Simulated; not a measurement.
**Is this Ti5Si stable against decomposition?**

The calculation used an electronic-structure code, DFT PBE, scalar-relativistic, plane waves, PAW. Settings: cutoff 420 eV, Γ-centred meshes spaced at most about 0.3 Å⁻¹, and about 0.25 Å⁻¹ or finer for metals (2π included), Gaussian smearing. No spin polarisation.

The zero of energy is the elements' standard structures at the same level; no fitted shifts are applied.

Temperature and zero-point effects are left out.

The competitors are the elements and 6 reference phases of this chemical system (from databases or known types: Ti3Si, Ti5Si, Ti5Si3, Ti5Si4, TiSi, TiSi2), relaxed at the same level; other known phases may be missing.

The candidate was reached from: random cell.

```
Ti Si
1.0
    -2.43329    2.43329    4.93668
     2.43329   -2.43329    4.93668
     2.43329    2.43329   -4.93668
Ti Si
5 1
Direct
  0.00000 0.00000 0.00000
  0.50000 0.00000 0.50000
  0.00000 0.50000 0.50000
  0.74271 0.74271 0.00000
  0.25729 0.25729 0.00000
  0.50000 0.50000 0.00000
```

The lowest competing mixture at this composition:

```csv
phase,space group,source,share of atoms,ΔE_f (eV/atom)
Ti,-,element,0.5556,-0.0055
Ti5Si3,P6_3/mcm (No. 193),COD,0.4444,-0.775
```

The lowest database cell of Ti (-0.0055) lies slightly below the reference, hence the non-zero entry.

**Question.** What are the hull's energy here, the candidate's formation energy and its margin?

**Answer.** The hull lies at -0.347 eV/atom, the weighted sum of the last column. The candidate has 0.534 eV/atom, which is 0.88 eV/atom above it. The candidate matches no cell in the subsets of the Crystallography Open Database and the Materials Project at hand. The margin is far too high for a likely synthesis.
